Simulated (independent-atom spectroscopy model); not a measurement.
Calculated: angle-resolved photoelectron peak ratio of a uniform film on a substrate, with effective attenuation lengths from TPP-2M inelastic mean free paths (nominal band gaps) corrected for elastic scattering by the single-scattering albedo, Dirac-Hartree-Slater cross sections, magic-angle geometry in the dipole approximation. Angles are from the surface normal. Film W (18 g/cm³) on Al₂O₃ (3.95 g/cm³), photon energy 1486.7 eV, peaks W 4d5/2 (film) and O 1s (substrate).

Attenuation lengths: 1.32 nm for the film peak in the film, 1.08 nm for the substrate peak in the film and 2.06 nm in the substrate.

Task: The model is R = R∞·[1 − exp(−d/(L_f cos θ))]/exp(−d/(L_s cos θ)), with L_f and L_s the lengths of the film and substrate peaks in the film, and R∞ = 1.794 the ratio of the two bulk signals. How thick is the film?

| emission angle (°) | film/substrate ratio |
| --- | --- |
| 0 | 0.677 |
| 10 | 0.690 |
| 20 | 0.731 |
| 30 | 0.810 |
| 40 | 0.948 |
| 45 | 1.05 |
| 50 | 1.20 |
| 55 | 1.40 |

Result: d = 0.40 nm. At normal emission 1 − exp(−d/L_f) = 0.261 and exp(−d/L_s) = 0.691, which gives R ≈ 0.677.
